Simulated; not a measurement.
Input:

CdWO₄:
```
CELL_PARAMETERS angstrom
      5.03552     0.00000     0.00000
      0.00000     5.89611     0.00000
     -0.10809     0.00000     5.06783
ATOMIC_POSITIONS crystal
  Cd 0.50000 0.69259 0.75000
  Cd 0.50000 0.30741 0.25000
  W  0.00000 0.17818 0.75000
  W  0.00000 0.82182 0.25000
  O  0.79844 0.09592 0.05017
  O  0.20156 0.90408 0.94983
  O  0.20156 0.09592 0.44983
  O  0.79844 0.90408 0.55017
  O  0.75824 0.36957 0.61507
  O  0.24176 0.63043 0.38493
  O  0.24176 0.36957 0.88493
  O  0.75824 0.63043 0.11507
```

This is the r²SCAN-relaxed structure. Tensor components refer to the Cartesian frame of this cell.

Problem. All from the unnamed program at the r²SCAN level (PAW), unless another level is named. Predict the Young's modulus.

Solution. 112 GPa.

Problem. What about the elastic constants (relaxed ions, GPa)?

Solution. C11 = 204, C22 = 163, C33 = 243, C12 = 102, C13 = 116, C23 = 92.0, C44 = 54.0, C55 = 59.7, C66 = 23.5, C15 = 3.2, C25 = -16.0, C35 = 14.2, C46 = -18.2.

Space group P2/c. The workflow started from a Materials Project entry (that database holds measured and hypothetical structures alike); the Crystallography Open Database files this formula in space group No. 13, but the cells were not matched. Its standing as an ambient phase is unchecked. The cell was relaxed with r²SCAN under the symmetry of its start; whether a distortion lowers the energy is not shown. The run is not spin-polarised. No Hubbard U is applied. Scalar-relativistic: spin–orbit coupling is off unless named, which matters more the heavier the elements.

Potentials: the later of the program's two PAW sets.
